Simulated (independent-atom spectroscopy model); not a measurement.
X-ray reflectivity of Ta / LiF / CeO₂ / Si

Model calculation of the specular X-ray reflectivity by Parratt recursion with Névot-Croce roughness and Henke factors; no beam divergence or background; θ is the grazing angle of incidence, not 2θ. Photon energy 8047.8 eV; layers from the top.

```tsv
layer	density (g/cm³)	thickness (nm)	roughness of its top (nm)
Ta	16.16	15.4	0.96
LiF	2.27	24.4	0.81
CeO₂	6.94	4.59	0.79
Si	2.33	substrate	0.88
```

| θ (°) | log₁₀ R |
| --- | --- |
| 0.07 | -0.01 |
| 0.09 | -0.01 |
| 0.11 | -0.02 |
| 0.13 | -0.02 |
| 0.15 | -0.02 |
| 0.17 | -0.03 |
| 0.19 | -0.03 |
| 0.21 | -0.04 |
| 0.23 | -0.04 |
| 0.25 | -0.05 |
| 0.27 | -0.05 |
| 0.29 | -0.06 |
| 0.31 | -0.06 |
| 0.33 | -0.07 |
| 0.35 | -0.08 |
| 0.37 | -0.09 |
| 0.39 | -0.10 |
| 0.41 | -0.11 |
| 0.43 | -0.13 |
| 0.45 | -0.16 |
| 0.47 | -0.19 |
| 0.49 | -0.24 |
| 0.51 | -0.34 |
| 0.53 | -0.54 |
| 0.55 | -0.97 |
| 0.57 | -1.29 |
| 0.59 | -1.39 |
| 0.61 | -1.50 |
| 0.63 | -1.22 |
| 0.65 | -1.05 |
| 0.67 | -1.11 |
| 0.69 | -1.39 |
| 0.71 | -1.89 |
| 0.73 | -2.19 |
| 0.75 | -2.26 |
| 0.77 | -2.75 |
| 0.79 | -2.91 |
| 0.81 | -2.17 |
| 0.83 | -1.90 |
| 0.85 | -1.88 |

The reflectivity stays below one half from 0.51° on. Away from its ends the grid shows 2 minima deeper than 0.02 in log₁₀ R, and log₁₀ R is -1.9 at 0.85°.
